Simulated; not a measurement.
## BiB$_{2}$: settings compared

Input:

```yaml
crystal:
  lattice:
    - [1.807854, 3.131292, 0.0]
    - [-1.807854, 3.131292, 0.0]
    - [0.0, 0.0, 3.862282]
  atoms:
    - { symbol: Bi, position: [0.0, 0.0, 0.0] }
    - { symbol: B, position: [0.3333, 0.3334, 0.5] }
    - { symbol: B, position: [0.6666, 0.6667, 0.5] }
  symmetry: { tolerance: 0.0003 }
kpoints:
  mp_grid: { grid: [6, 6, 5], shift: [0, 0, 0] }
magnetization:
  spin_polarized: false
scf:
  occupations: { method: fermi_dirac, width: 0.0163 }
hamiltonian:
  pseudopotentials: { kind: paw }
  xc: r2scan
basis:
  ecutwfc: 500
output:
  forces: true
  stress: true
  eigenvalues: true
```

Run with:

```bash
dft run input.yaml --threads 1 --pin off --max-ram 2560MiB --backend cpu --events-out ev --progress --plain --runs-dir out
```

Origin of the cell: a known structure type with other elements, at an estimated volume, so it need not be a known compound.

Output of this run (shortened):

```
SCF iter   1: F=—  HF=-12720.398418 eV  Δρ=4.88e-3  dr2=1.25e-2  dr2_τ=7.90e-2
SCF iter   2: F=—  HF=-12720.432657 eV  Δρ=2.54e-3  dr2=2.76e-3  dr2_τ=9.80e-5  defer=8
SCF iter   3: F=—  HF=-12720.433148 eV  Δρ=1.44e-3  dr2=5.16e-4  dr2_τ=9.34e-6  defer=8
SCF iter   4: F=—  HF=-12720.433649 eV  Δρ=1.52e-4  dr2=9.78e-6  dr2_τ=6.38e-7  defer=8
SCF iter   5: F=—  HF=-12720.433651 eV  Δρ=4.95e-5  dr2=6.87e-7  dr2_τ=2.28e-8  defer=8
SCF iter   6: F=-12720.433651 eV  HF=-12720.433651 eV  Δρ=1.18e-5  dr2=5.36e-8  dr2_τ=1.28e-9
SCF 1 converged in 6 iterations: F = -12720.433651 eV  dr2 = 5.36e-8
SCF converged after 6 iterations
Free energy (F): -12720.433651 eV
Harris-Foulkes:  -12720.433651 eV  (|F-HF|=4.59e-8)
Internal energy: -12720.431640 eV  (E = F + TS)
E sigma→0 (E₀):  -12720.432645 eV
Entropy (-TS):   -0.002011 eV (-0.670 meV/atom)
Fermi energy:    12.484252 eV
--- Per-component energies (eV) ---
  E_band       = -54.402910
  E_kinetic    = 384.678326
  E_local      = -1395.209115  (includes V_loc(G=0)·N_el)
  E_nonlocal   = 586.590619
  E_hartree    = 444.839708
  E_xc         = -200.578369
  E_vxc        = -234.362701  (∫ρ·V_xc dr)
  E_paw        = -10847.630561  (= ΣΔE_a)
  E_vpaw       = -300.145083  (= ΣTr[D̂ρ^β])
  E_aug_tail   = -0.000265  (compensation charges beyond the density's cutoff)
  E_vtau       = 14.366903  (kinetic-family band-sum trace: ∫τ·v_τ [+ j·A + Jᵃ·Aᵃ] dr)
  E_ewald      = -1693.960645
  E_core_change = 0.838663  (= ΣΔE_core)
  E_smearing   = -0.002011  (= −TS)
  Σ components = -12720.433651   (vs F -12720.433651, Δ=0.00e0)
--- Forces (eV/Å), atoms counted from 1 ---
  atom   1  Bi     0.000000    -0.000000     0.000000
  atom   2  B      0.000000     0.000000     0.000000
  atom   3  B      0.000000     0.000000     0.000000
  max |Σ_I F_I| component: 3.70e-17 eV/Å
--- Stress (GPa, compression-positive) ---
      -19.388570       0.000000       0.000000
        0.000000     -19.388570       0.000000
        0.000000       0.000000      11.416134
  P = ⅓ Tr σ = -9.1203 GPa (-91.203 kbar)
```

The same input was run again with these changes:

1. `magnetization` { spin_polarized: false } → { spin_polarized: true } (starts: random); typed moments: Bi1 2, B2 -0.5, B3 0.5
2. `hamiltonian.xc` r2scan → pbesol
3. `scf.convergence.dr2_threshold` default → 0.0001
4. `total_charge` default → 10; `scf.max_iter` default → 60

| run | end | SCF iterations | P (GPa) | max force component (eV/Å) | moment (μB) | ΔE(σ→0) (meV/atom) |
| --- | --- | --- | --- | --- | --- | --- |
| base | converged | 6 | -9.12 | 0.000 | – | 0 |
| 1 | converged | 20 | -9.12 | 0.000 | 0.00 | 0.00 |
| 2 | converged | 6 | -11.98 | 0.000 | – | – |
| 3 | converged | 6 | -9.12 | 0.000 | – | 0.00 |
| 4 | converged | 9 | – | 0.000 | – | – |

Energies are compared only where functional, datasets, charge and starting cell are the same.

Not properties of the system: run 4 (a charge that the system can't hold).

Caveats of the base run: no moments, though an odd count or open d shells may carry them; no spin-orbit coupling, though heavy elements are present; the k mesh is coarse if the cell is a metal.

Run 1: a starting moment was lost.
Run 3: the SCF threshold is loose for forces.
Run 4: charged cell with a uniform background, whose pressure depends on convention.

The base run took 1.8 s on 1 thread of Intel(R) Xeon(R) Platinum 8488C (Sapphire Rapids) (shared host), peak memory 0.45 GiB, from the program's own first density.
